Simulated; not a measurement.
Input:

Input:
```yaml
crystal:
  lattice:
    - [3.1293584116, 1.5635684394, 0.0]
    - [-3.1293584116, 1.5635684394, 0.0]
    - [-1.6002101307, 0.0, 7.9055237504]
  atoms:
    - { symbol: Hg, position: [0.817808778, 0.182191222, 0.3345802143] }
    - { symbol: Hg, position: [0.182191222, 0.817808778, 0.6654197857] }
    - { symbol: Hg, position: [0.0, 0.0, 0.0] }
kpoints:
  mp_grid: { grid: [15, 15, 5] }
  band_path:
    path:
      - [[0.0, 0.0, 0.0], [0.3149684423, 0.3149684423, 0.0]]  # Γ-C
      - [[-0.3149684423, 0.6850315577, 0.0], [-0.5, 0.5, 0.0], [0.0, 0.0, 0.0], [-0.5, 0.5, 0.5], [-0.3049669637, 0.6950330363, 0.5]]  # C_2-Y_2-Γ-M_2-D
      - [[0.3049669637, 0.3049669637, 0.5], [0.0, 0.0, 0.5], [0.0, 0.0, 0.0]]  # D_2-A-Γ
      - [[0.0, 0.5, 0.5], [0.0, 0.0, 0.0], [0.0, 0.5, 0.0]]  # L_2-Γ-V_2
    npoints: 12
hamiltonian:
  xc: r2scan
  dispersion: d4
  pseudopotentials: { kind: paw }
scf:
  n_extra_bands: 8
  convergence: { dr2_threshold: 0.0000000001 }
  occupations: { method: gaussian, width: 0.1 }
checkpoint: { write: metal.run }
output:
  forces: true
  stress: true
  eigenvalues: true
  cutoff_correction: 700 eV
  dos:
    e_range: [-15.0, 12.0]
    de: 0.05
    nscf_kmesh: { grid: [22, 22, 8] }
    projected: { site_lists: { cell: [Hg] } }
```

Output (shortened):

```
Pseudopotential: Hg, paw, valence charge 20
Functional definition: r2SCAN
Crystal: 3 atoms, lattice volume = 77.363 Å³
Basis set: ecut = 500 eV, 1973 PW (Γ), exchange–correlation on 108×108×240 points (64 copies of the dense FFT grid, shifted against one another)
Bands: 38, of which v1, the nominal top of the filled ones, is band 30 counted from 1 (29 counted from 0)
Symmetry: 4 space group operations
Space group: C2/m (ITA 12), of the structure as read, at distance tolerance 4.3e-5 Å
k-points: 304 of 1125
SCF iter   1: F=—  HF=-41483.891986 eV  |F-HF|=—  |Δ(HF+E_count)|=         —  Δρ=8.43e-3  dr2=6.71e-2  dr2_τ=4.27e-3  ethr=1.77e-3  ⟨swp⟩=6.5  Hψ=44373  notcnv=0  defer=143
preconditioner: auto → Kerker (q_TF=auto, 2.615 Å⁻¹)
SCF iter   2: F=—  HF=-41483.879392 eV  |F-HF|=—  |Δ(HF+E_count)|=   1.26e-2  Δρ=4.42e-3  dr2=1.92e-2  dr2_τ=1.02e-3  ethr=1.12e-4  ⟨swp⟩=1.2  Hψ=14972  notcnv=0  defer=265
SCF iter   3: F=—  HF=-41483.875797 eV  |F-HF|=—  |Δ(HF+E_count)|=   3.60e-3  Δρ=1.12e-3  dr2=9.19e-4  dr2_τ=5.24e-5  ethr=3.20e-5  ⟨swp⟩=2.1  Hψ=16133  notcnv=0  defer=265
SCF iter   4: F=—  HF=-41483.876091 eV  |F-HF|=—  |Δ(HF+E_count)|=   2.94e-4  Δρ=2.41e-4  dr2=4.59e-5  dr2_τ=2.75e-6  ethr=1.53e-6  ⟨swp⟩=2.2  Hψ=18699  notcnv=0  defer=265
SCF iter   5: F=—  HF=-41483.876120 eV  |F-HF|=—  |Δ(HF+E_count)|=   2.92e-5  Δρ=6.49e-5  dr2=5.16e-6  dr2_τ=2.19e-7  ethr=7.65e-8  ⟨swp⟩=2.6  Hψ=18387  notcnv=0  defer=265
SCF iter   6: F=—  HF=-41483.876129 eV  |F-HF|=—  |Δ(HF+E_count)|=   8.76e-6  Δρ=1.90e-5  dr2=8.43e-7  dr2_τ=3.83e-8  ethr=8.60e-9  ⟨swp⟩=2.2  Hψ=15963  notcnv=0  defer=265
SCF iter   7: F=—  HF=-41483.876129 eV  |F-HF|=—  |Δ(HF+E_count)|=   3.45e-8  Δρ=5.79e-6  dr2=1.46e-7  dr2_τ=4.71e-9  ethr=1.40e-9  ⟨swp⟩=3.0  Hψ=16340  notcnv=0  defer=265
SCF iter   8: F=—  HF=-41483.876129 eV  |F-HF|=—  |Δ(HF+E_count)|=   1.99e-8  Δρ=2.59e-6  dr2=1.48e-8  dr2_τ=1.82e-10  ethr=2.44e-10  ⟨swp⟩=1.6  Hψ=11059  notcnv=0  defer=265
SCF iter  10: F=-41483.876129 eV  HF=-41483.876129 eV  |F-HF|=7.28e-12  |Δ(HF+E_count)|=  2.69e-10  Δρ=2.94e-7  dr2=7.87e-11  dr2_τ=6.88e-12  ethr=1.00e-12  ⟨swp⟩=9.9  Hψ=51248  notcnv=0
SCF 1 converged in 10 iterations: F = -41483.876129 eV  dr2 = 7.87e-11
NSCF: frozen V_eff on 112 k-points
NSCF: frozen V_eff on 1025 k-points
WARN: pass on a band path, mesh or list of k-points …
SCF converged after 10 iterations
Free energy (F): -41483.876129 eV
Harris-Foulkes:  -41483.876129 eV  (|F-HF|=7.28e-12)
Internal energy: -41483.872921 eV  (E = F + TS)
E sigma→0 (E₀):  -41483.874525 eV
Entropy (-TS):   -0.003208 eV (-1.069 meV/atom)
Estimated correction to a cutoff of 700 eV: -0.005933 eV
Fermi energy:    13.009802 eV
--- Per-component energies (eV) ---
  E_band       = -1313.565398
  E_kinetic    = 1815.840769
  E_local      = -7932.853297  (includes V_loc(G=0)·N_el)
  E_nonlocal   = 221.996153
  E_hartree    = 3390.036603
  E_xc         = -625.443478
  E_vxc        = -870.847861  (∫ρ·V_xc dr)
  E_paw        = -29916.996240  (= ΣΔE_a)
  E_vpaw       = -1388.384364  (= ΣTr[D̂ρ^β])
  E_aug_tail   = 0.001163  (compensation charges beyond the density's cutoff)
  E_vtau       = 60.608777  (kinetic-family band-sum trace: ∫τ·v_τ [+ j·A + Jᵃ·Aᵃ] dr)
  E_ewald      = -8435.582060
  E_disp       = -0.425750  (pairwise vdW)
  E_core_change = -0.446783  (= ΣΔE_core)
  E_smearing   = -0.003208  (= −TS)
  E_closure    =  0.000000  (closes the sum)
  Σ components = -41483.876129   (vs F -41483.876129, Δ=0.00e0)
  [band-id]    e_kinetic+e_local+e_nonlocal+2·e_hartree+e_vxc+e_vpaw+e_augmentation_tail+e_vtau = -1313.565455   (vs E_band -1313.565398, Δ=-5.76e-5)
--- Forces (eV/Å), atoms counted from 1 ---
  atom   1  Hg     0.00618363     0.00000000    -0.00430100
  atom   2  Hg    -0.00618363     0.00000000     0.00430100
  atom   3  Hg     0.00000000     0.00000000     0.00000000
  max |Σ_I F_I| component: 0.00e0 eV/Å
--- Stress (GPa, compression-positive) ---
        0.111068       0.000000      -0.015607
        0.000000      -0.075714       0.000000
       -0.015607       0.000000      -0.215012
  P = ⅓ Tr σ = -0.0599 GPa (-0.599 kbar)
--- Band table (eV; the first three rows and the last of 304) ---
  k-point 0: bands = ["-103.9735", "-103.9730", "-103.9428", "-51.8134", "-51.8032", "-51.7978", "-51.7929", "-51.7894", "-51.7884", "-51.7724", "-51.7631", "-51.7569", "4.4877", "5.2219", "5.2469", "5.5245", "5.6428", "5.6449", "5.9100", "6.1622", "6.2014", …
  k-point 1: bands = ["-103.9735", "-103.9730", "-103.9428", "-51.8147", "-51.8014", "-51.7978", "-51.7929", "-51.7894", "-51.7884", "-51.7729", "-51.7631", "-51.7569", "4.6027", "5.1842", "5.2613", "5.5276", "5.5975", "5.7223", "5.9498", "6.1709", "6.1821", …
  k-point 2: bands = ["-103.9735", "-103.9730", "-103.9428", "-51.8163", "-51.7990", "-51.7978", "-51.7928", "-51.7894", "-51.7884", "-51.7738", "-51.7632", "-51.7569", "4.9111", "5.1478", "5.2041", "5.5415", "5.5988", "5.7357", "6.0438", "6.0909", "6.1554", …
  k-point 303: bands = ["-103.9731", "-103.9730", "-103.9426", "-51.8117", "-51.8111", "-51.8011", "-51.7985", "-51.7921", "-51.7892", "-51.7754", "-51.7704", "-51.7585", "5.0426", "5.1718", "5.1956", "5.3395", "5.5127", "5.7895", "6.2011", "6.2346", …
```

Cost: roughly 5 core-minutes on shared cores.

The first step of the workflow began from a Materials Project structure, measured or hypothetical; the Crystallography Open Database copy checked does not list it. It is not the usual solid phase (space group No. 166). The cell keeps a stress of up to 0.2 GPa. The cell was relaxed with r²SCAN+D4 under the symmetry of its start; whether a distortion lowers the energy is not shown. The substance is a gas or liquid at ambient conditions. The pairwise dispersion correction was not fitted to metals. Scalar-relativistic: spin–orbit coupling is off unless named, which matters more the heavier the elements.

Potentials: the later of the program's two PAW sets.

The program is a plane-wave DFT code.
